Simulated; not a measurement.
## What DFT gives for Ga₃Pt

```xyz
4
Lattice="3.9604 0.0000 0.0000 0.0000 3.9604 0.0000 0.0000 0.0000 3.9604" Properties=species:S:1:pos:R:3 pbc="T T T"
Ga    0.0000    1.9802    1.9802
Ga    1.9802    0.0000    1.9802
Ga    1.9802    1.9802    0.0000
Pt    0.0000    0.0000    0.0000
```

Method: PBE, no spin polarisation; PAW, plane waves to 420 eV, 9×9×9 Γ-centred mesh, cold occupations (width 0.1427 eV), atoms fixed.

(1) Which element gives electrons and which takes them?

(2) What is the formation energy?

(3) What do density and ELF say about some of the short contacts?

(4) Is the cell too large or too small?

(5) What happens at the Fermi level?

Origin: a known structure type with other elements, at an estimated volume, so it need not be a known compound.

Results:

(1) Bader charges in e: Ga +0.33, Pt -0.99. In the mean Ga gives up most and Pt takes most.

(2) -0.11 eV an atom against the elements' usual phases (free molecules for gases, crystals otherwise, with no correction for O₂ or N₂), so it is bound against them; other compounds may still compete. Relaxing would lower it.

(3) Ga–Ga at 2.80 Å: least valence density 0.22 e/Å³ and ELF 0.35 there. Ga–Pt at 2.80 Å: least valence density 0.28 e/Å³ and ELF 0.33 there. Both are smooth PAW fields, read partly inside the augmentation spheres.

(4) The pressure is 7.6 GPa (compression positive), so with the atoms held at these fractions the cell would first expand.

(5) It is a metal, with about 1.6 states/eV a cell as the mean within 0.25 eV of the Fermi level, mostly Ga s (33 %), Ga p (32 %) and Pt d (27 %).

Cost: the run behind this (4 atoms in its input) took 31 s of wall time on one thread (processor not recorded). The program was a development build.
